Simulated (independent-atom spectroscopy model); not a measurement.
# Ion backscattering of LiYbW₂O₈

Material: LiYbW₂O₈, density 7.248 g/cm³ (from a DFT-relaxed cell). Calculated for a thin film: kinematic factor at the mean atomic weight, Rutherford cross section in the laboratory frame with L'Ecuyer screening, area = atoms × cross section. Energy loss, isotope splitting and nuclear resonances are left out, resolution is ideal, and atoms about as light as the ion give no peak.

Conditions: 0.2 MeV ¹H ions, scattering angle 170°.

```tsv
energy (keV)	assignment	relative intensity	kinematic factor	cross section (b/sr)
111.9	Li	0.085	0.5597	0.284
155.7	O	5.0	0.7786	2.08
195.4	Yb	45.0	0.9772	150
195.7	W	100.0	0.9785	166
```
